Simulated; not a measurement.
Unnamed-code input:

Unnamed-code input:
```yaml
crystal:
  lattice:
    - [4.0034671313, 0.0, 0.0]
    - [-2.0017335656, 3.4671042389, 0.0]
    - [0.0, 0.0, 13.1453819542]
  atoms:
    - { symbol: Ge, position: [0.0, 0.0, 0.4068084118] }
    - { symbol: Ge, position: [0.0, 0.0, 0.5931915882] }
    - { symbol: Ge, position: [0.0, 0.0, 0.9068084118] }
    - { symbol: Ge, position: [0.0, 0.0, 0.0931915882] }
    - { symbol: Ge, position: [0.3333333333, 0.6666666667, 0.3441216176] }
    - { symbol: Ge, position: [0.6666666667, 0.3333333333, 0.6558783824] }
    - { symbol: Ge, position: [0.6666666667, 0.3333333333, 0.8441216176] }
    - { symbol: Ge, position: [0.3333333333, 0.6666666667, 0.1558783824] }
kpoints:
  mp_grid: { grid: [8, 8, 2] }
  band_path:
    path:
      - [[0.0, 0.0, 0.0], [0.5, 0.0, 0.0], [0.3333333333, 0.3333333333, 0.0], [0.0, 0.0, 0.0], [0.0, 0.0, 0.5], [0.5, 0.0, 0.5], [0.3333333333, 0.3333333333, 0.5], [0.0, 0.0, 0.5]]  # Γ-M-K-Γ-A-L-H-A
      - [[0.5, 0.0, 0.5], [0.5, 0.0, 0.0]]  # L-M
      - [[0.3333333333, 0.3333333333, 0.5], [0.3333333333, 0.3333333333, 0.0]]  # H-K
      - [VBM, CBM]
    npoints: 12
hamiltonian:
  xc: r2scan
  pseudopotentials: { kind: paw }
scf:
  n_extra_bands: 16
  convergence: { dr2_threshold: 0.0000000001 }
  occupations: { method: fixed }
checkpoint: { write: static.run }
output:
  forces: true
  stress: true
  eigenvalues: true
  cutoff_correction: 700 eV
  dos:
    e_range: [-15.0, 12.0]
    de: 0.05
    nscf_kmesh: { grid: [12, 12, 4] }
    projected: { site_lists: { cell: [Ge] } }
```

Output (shortened):

```
Pseudopotentials: kind: paw
Pseudopotential: Ge, paw, valence charge 14
Functional definition: r2SCAN
Crystal: 8 atoms, lattice volume = 182.464 Å³
Basis set: ecut = 500 eV, 4673 PW (Γ), exchange–correlation on 120×120×384 points (64 copies of the dense FFT grid, shifted against one another)
Bands: 72, of which v1, the nominal top of the filled ones, is band 56 counted from 1 (55 counted from 0)
Symmetry: 24 space group operations
Space group: P63/mmc (ITA 194), of the structure as read, at distance tolerance 5.7e-5 Å
k-points: 20 of 128
PAW frozen core: Ge, regenerated for the run's functional
Initial wavefunctions: pseudopotential atomic-orbital guess
Eigensolver: davidson
Functional: x = r2scan, c = r2scan; τ floored in thin density (d = 2e-4 eV/Å³)
SCF iter   1: F=—  HF=-34423.137526 eV  |F-HF|=—  |Δ(HF+E_count)|=         —  Δρ=6.64e-3  dr2=2.65e-2  dr2_τ=1.77e-2  ethr=1.77e-3  ⟨swp⟩=4.4  Hψ=4286  notcnv=0  defer=257
all-band conjugate gradients solve this SCF's bands
preconditioner: auto → Resta (q_TF=auto, 2.515 Å⁻¹)
SCF iter   2: F=—  HF=-34423.174285 eV  |F-HF|=—  |Δ(HF+E_count)|=   3.68e-2  Δρ=1.56e-3  dr2=1.91e-3  dr2_τ=1.02e-4  ethr=2.37e-5  ⟨swp⟩=2.4  Hψ=2836  notcnv=0  defer=279
SCF iter   3: F=—  HF=-34423.174278 eV  |F-HF|=—  |Δ(HF+E_count)|=   6.22e-6  Δρ=1.16e-3  dr2=8.23e-4  dr2_τ=9.34e-6  ethr=1.71e-6  ⟨swp⟩=2.0  Hψ=2388  notcnv=0  defer=280
SCF iter   4: F=—  HF=-34423.174450 eV  |F-HF|=—  |Δ(HF+E_count)|=   1.72e-4  Δρ=5.31e-5  dr2=5.02e-6  dr2_τ=2.08e-7  ethr=7.35e-7  ⟨swp⟩=2.2  Hψ=1704  notcnv=0  defer=280
SCF iter   5: F=—  HF=-34423.174534 eV  |F-HF|=—  |Δ(HF+E_count)|=   8.40e-5  Δρ=1.76e-5  dr2=5.96e-7  dr2_τ=9.62e-9  ethr=4.48e-9  ⟨swp⟩=2.0  Hψ=2348  notcnv=0  defer=212
SCF iter   6: F=—  HF=-34423.174535 eV  |F-HF|=—  |Δ(HF+E_count)|=   2.22e-7  Δρ=6.60e-6  dr2=7.99e-8  dr2_τ=1.26e-9  ethr=5.32e-10  ⟨swp⟩=2.0  Hψ=2348  notcnv=0  defer=212
SCF iter   7: F=—  HF=-34423.174535 eV  |F-HF|=—  |Δ(HF+E_count)|=  9.60e-10  Δρ=1.57e-6  dr2=5.95e-9  dr2_τ=5.04e-11  ethr=7.13e-11  ⟨swp⟩=2.0  Hψ=2348  notcnv=0  defer=212
SCF iter   8: F=—  HF=-34423.174535 eV  |F-HF|=—  |Δ(HF+E_count)|=   2.64e-9  Δρ=7.66e-7  dr2=8.38e-10  dr2_τ=9.61e-12  ethr=5.31e-12  ⟨swp⟩=2.0  Hψ=2348  notcnv=0  defer=212
SCF iter   9: F=-34423.174535 eV  HF=-34423.174535 eV  |F-HF|=2.18e-11  |Δ(HF+E_count)|=  2.55e-10  Δρ=1.85e-7  dr2=5.31e-11  dr2_τ=7.41e-13  ethr=1.00e-12  ⟨swp⟩=10.8  Hψ=7509  notcnv=0
SCF 1 converged in 9 iterations: F = -34423.174535 eV  dr2 = 5.31e-11
NSCF: frozen V_eff on 28 k-points
NSCF: frozen V_eff on 28 k-points
NSCF: frozen V_eff on 28 k-points
NSCF: frozen V_eff on 10 k-points
NSCF: frozen V_eff on 8 k-points
NSCF: frozen V_eff on 6 k-points
NSCF: frozen V_eff on 3 k-points
NSCF: frozen V_eff on 6 k-points
NSCF: frozen V_eff on 5 k-points
NSCF: frozen V_eff on 5 k-points
NSCF: frozen V_eff on 1 k-points
NSCF: frozen V_eff on 5 k-points
NSCF: frozen V_eff on 1 k-points
NSCF: frozen V_eff on 5 k-points
NSCF: frozen V_eff on 1 k-points
NSCF: frozen V_eff on 124 k-points
NSCF: frozen V_eff on 57 k-points
SCF converged after 9 iterations
Free energy (F): -34423.174535 eV
Harris-Foulkes:  -34423.174535 eV  (|F-HF|=2.18e-11)
Internal energy: -34423.174535 eV  (E = F + TS)
E sigma→0 (E₀):  -34423.174535 eV
Estimated correction to a cutoff of 700 eV: -0.011874 eV
Fermi energy:    8.362851 eV
--- Per-component energies (eV) ---
  E_band       = -1280.644720
  E_kinetic    = 888.001992
  E_local      = -19834.218246  (includes V_loc(G=0)·N_el)
  E_nonlocal   = 3360.210451
  E_hartree    = 8711.901562
  E_xc         = -552.739889
  E_vxc        = -543.143307  (∫ρ·V_xc dr)
  E_paw        = -16273.369254  (= ΣΔE_a)
  E_vpaw       = -2605.789445  (= ΣTr[D̂ρ^β])
  E_aug_tail   = 0.000146  (compensation charges beyond the density's cutoff)
  E_vtau       = 30.491567  (kinetic-family band-sum trace: ∫τ·v_τ [+ j·A + Jᵃ·Aᵃ] dr)
  E_ewald      = -10714.275170
  E_core_change = -8.686126  (= ΣΔE_core)
  E_smearing   =  0.000000  (= −TS)
  E_closure    =  0.000000  (closes the sum)
  Σ components = -34423.174535   (vs F -34423.174535, Δ=0.00e0)
  [band-id]    e_kinetic+e_local+e_nonlocal+2·e_hartree+e_vxc+e_vpaw+e_augmentation_tail+e_vtau = -1280.643720   (vs E_band -1280.644720, Δ=1.00e-3)
--- Forces (eV/Å), atoms counted from 1 ---
  atom   1  Ge     0.00000000     0.00000000     0.00079559
  atom   2  Ge     0.00000000     0.00000000    -0.00079559
  atom   3  Ge     0.00000000     0.00000000     0.00079559
  atom   4  Ge     0.00000000     0.00000000    -0.00079559
  atom   5  Ge     0.00000000     0.00000000    -0.00077588
  atom   6  Ge     0.00000000     0.00000000     0.00077588
  atom   7  Ge     0.00000000     0.00000000    -0.00077588
  atom   8  Ge     0.00000000     0.00000000     0.00077588
  max |Σ_I F_I| component: 3.70e-17 eV/Å
--- Stress (GPa, compression-positive) ---
       -0.001707       0.000000       0.000000
        0.000000      -0.001707       0.000000
        0.000000       0.000000      -0.004794
  P = ⅓ Tr σ = -0.0027 GPa (-0.027 kbar)
  The stress holds the Pulay correction. Without it, at fixed plane waves, as pw.x and ABINIT print it: P = -0.0535 GPa
  The stress includes an estimate of the error left by incomplete SCF convergence (largest component -0.0001 GPa).
--- Band table (eV; the first three rows and the last of 20) ---
  k-point 0: bands = ["-17.1606", "-17.1606", "-17.1513", "-17.1513", "-17.1463", "-17.1463", "-17.1323", "-17.1278", "-17.1277", "-17.1277", "-17.1125", "-17.1092", "-17.0939", "-17.0939", "-17.0673", "-17.0673", "-17.0625", "-17.0625", "-17.0443", "-17.0443", "-16.9083", "-16.9083", "-16.8986", "-16.8970", "-16.8970", "-16.8929", "-16.8929", "-16.8900", "-16.8893", "-16.8795", "-16.8761", "-16.8761", "-16.8558", "-16.8558", "-16.8409", "-16.8409", "-16.8378", "-16.8378", "-16.8294", "-16.8294", "-4.9680", "-4.2111", "-4.1837", "-2.8069", "0.4553", "3.4097", "3.4642", "6.7887", "6.7887", "7.3551", "7.3551", "7.4365", "7.4365", "8.2160", "8.3629", "8.3629", "8.6331", "8.7072", "9.1126", "9.4397", "10.8866", "10.8866", "11.1115", "11.7591", "11.7591", "12.3109", "12.3109", "12.7071", "12.7071", "14.3521", "14.3743", "15.2097"]
  k-point 1: bands = ["-17.1576", "-17.1576", "-17.1576", "-17.1576", "-17.1363", "-17.1363", "-17.1363", "-17.1363", "-17.1302", "-17.1302", "-17.1106", "-17.1106", "-17.0830", "-17.0830", "-17.0830", "-17.0830", "-17.0502", "-17.0502", "-17.0502", "-17.0502", "-16.9043", "-16.9043", "-16.9043", "-16.9043", "-16.8961", "-16.8961", "-16.8836", "-16.8836", "-16.8836", "-16.8836", "-16.8826", "-16.8826", "-16.8491", "-16.8491", "-16.8491", "-16.8491", "-16.8321", "-16.8321", "-16.8321", "-16.8321", "-4.7705", "-4.7705", "-3.3602", "-3.3602", "1.4122", "1.4122", "5.8952", "5.8952", "6.9473", "6.9473", "6.9473", "6.9473", "8.0044", "8.0044", "8.0044", "8.0044", "8.7871", "8.7871", "9.7775", "9.7775", "11.2933", "11.2933", "11.2933", "11.2933", "11.9756", "11.9756", "12.5402", "12.5402", "12.5402", "12.5402", "15.7817", "15.7817"]
  k-point 2: bands = ["-17.1717", "-17.1643", "-17.1551", "-17.1541", "-17.1541", "-17.1499", "-17.1381", "-17.1326", "-17.1288", "-17.1207", "-17.1118", "-17.0970", "-17.0862", "-17.0807", "-17.0584", "-17.0559", "-17.0556", "-17.0550", "-17.0337", "-17.0318", "-16.9319", "-16.9239", "-16.9221", "-16.9103", "-16.9071", "-16.9010", "-16.8996", "-16.8871", "-16.8860", "-16.8756", "-16.8670", "-16.8663", "-16.8649", "-16.8532", "-16.8381", "-16.8369", "-16.8351", "-16.8339", "-16.8230", "-16.8174", "-4.7909", "-4.0353", "-4.0088", "-2.6241", "0.4727", "3.2691", "3.3132", "5.3857", "6.1136", "6.1335", "6.4109", "6.4650", "7.0435", "7.0733", "7.8887", "8.0542", "9.7587", "9.9208", "10.0368", "10.5755", "11.1979", "11.3269", "11.3312", "11.7553", "12.2955", "12.4296", "12.7784", "12.7834", "13.5223", "13.5745", "14.4804", "15.4692"]
  k-point 19: bands = ["-17.1844", "-17.1844", "-17.1758", "-17.1758", "-17.1752", "-17.1752", "-17.1622", "-17.1622", "-17.0781", "-17.0781", "-17.0634", "-17.0634", "-17.0255", "-17.0255", "-17.0110", "-17.0110", "-17.0085", "-17.0085", "-16.9961", "-16.9961", "-16.9698", "-16.9698", "-16.9604", "-16.9604", "-16.9518", "-16.9518", "-16.9313", "-16.9313", "-16.9306", "-16.9306", "-16.9147", "-16.9147", "-16.8208", "-16.8208", "-16.8148", "-16.8148", "-16.8088", "-16.8088", "-16.7997", "-16.7997", "-2.1921", "-2.1921", "-1.6001", "-1.6001", "-0.0698", "-0.0698", "0.5068", "0.5068", "3.7179", "3.7179", "4.3281", "4.3281", "5.2263", "5.2263", "5.9092", "5.9092", "10.0690", "10.0690", "11.1943", "11.1943", "12.7330", "12.7330", "13.0623", "13.0623", "13.9855", "13.9855", "14.2445", "14.2445", "15.4332", "15.4332", "16.0667", "16.0667"]
  band table: 72 of 72 bands, residual norms ≤ 1.0e-3 eV
```

Cost: roughly 3 core-minutes on shared cores.

Space group P6_3/mmc. The first step of the workflow began from a Materials Project structure, measured or hypothetical; the Crystallography Open Database copy checked does not list it. It is not the phase usual at ambient conditions (space group No. 227). The r²SCAN relaxation kept the symmetry of its start; whether a distortion lowers the energy is not shown. Scalar-relativistic: spin–orbit coupling is off unless named, which matters more the heavier the elements.

Potentials: the later of the program's two PAW sets.

The unnamed code is a plane-wave DFT program.
